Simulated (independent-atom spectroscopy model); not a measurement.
Simulated for a thin foil from relativistic binary-encounter-Bethe cross sections with tabulated yields, Coster-Kronig feeding and branching; no absorption or detector response. Only a fixed set of main lines is modelled (Kα, Kβ; from Sc Lℓ, Lη, Lα, Lβ1-4,6,15, Lγ1-3; from Gd Mα and Mβ, which are rough), and Siegbahn partners within 80 eV are merged at their weighted mean. Lines under 0.5 % are left out. Conditions: 80 keV beam, spectrum up to 20 keV.

Task: Which composition gives this spectrum?

| energy (keV) | relative intensity |
| --- | --- |
| 1.037 | 4.8 |
| 1.068 | 1.8 |
| 1.188 | 98.4 |
| 1.219 | 41.5 |
| 1.291 | 5.4 |
| 1.686 | 1.9 |
| 1.762 | 0.71 |
| 1.922 | 49.2 |
| 1.996 | 20.9 |
| 2.068 | 3.1 |
| 2.253 | 3.8 |
| 2.382 | 1.1 |
| 2.558 | 100.0 |
| 2.683 | 36.1 |
| 2.755 | 8.2 |
| 2.763 | 0.68 |
| 2.836 | 5.5 |
| 2.965 | 2.0 |
| 3.181 | 1.4 |
| 9.876 | 65.2 |
| 10.980 | 9.3 |
| 14.933 | 19.7 |
| 16.734 | 3.2 |
| 19.150 | 9.0 |
| 19.279 | 17.1 |

In this model the signal per atom, relative to the largest, is 0.984 for the peak at 1.188, 0.983 for the peak at 1.922, 1.00 for the peak at 2.558.

A. YGe₂Ru₂
B. Y₂Ge₂Ru₃
C. Y₂Ge₂Ru
D. Y₂Ge₅Ru₃

Result: A. Assignments: 1.037 Ge Lℓ, 1.068 Ge Lη, 1.188 Ge Lα1,2, 1.219 Ge Lβ1, 1.291 Ge Lβ3,4, 1.686 Y Lℓ, 1.762 Y Lη, 1.922 Y Lα1,2, 1.996 Y Lβ1, 2.068 Y Lβ3,4, 2.253 Ru Lℓ, 2.382 Ru Lη, 2.558 Ru Lα1,2, 2.683 Ru Lβ1, 2.755 Ru Lβ3,4, 2.763 Ru Lβ6, 2.836 Ru Lβ2,15, 2.965 Ru Lγ1, 3.181 Ru Lγ2,3, 9.876 Ge Kα1,2, 10.980 Ge Kβ1,3, 14.933 Y Kα1,2, 16.734 Y Kβ1,3, 19.150 Ru Kα2, 19.279 Ru Kα1. Intensity over signal per atom gives Ge 98.4/0.984 ≈ 100, Y 49.2/0.983 ≈ 50, Ru 100.0/1.00 ≈ 100, in the ratio 2 : 1 : 2.
